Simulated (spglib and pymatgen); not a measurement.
# TiFe: one structure

```yaml
crystal:
  lattice:
    - [2.93868, 0.00000, 0.00000]
    - [0.00000, 2.93868, 0.00000]
    - [0.00000, 0.00000, 2.93868]
  atoms:
    - { symbol: Ti, position: [0.00000, 0.00000, 0.00000] }
    - { symbol: Fe, position: [0.50000, 0.50000, 0.50000] }
```

Question: Give the reciprocal lattice vectors (with 2π) and the volume of the Brillouin zone.

Answer: rows in 1/Å:
```
2.1381  0.0000  0.0000
0.0000  2.1381  0.0000
0.0000  0.0000  2.1381
```

Zone volume 9.774 Å⁻³.

Question: How many irreducible k-points remain of a Γ-centred 15×15×15 mesh, with time reversal?

Answer: 120 of 3375.

Structure: Materials Project mp-305, relaxed with DFT. (spglib and pymatgen; tolerance 0.01 Å.)
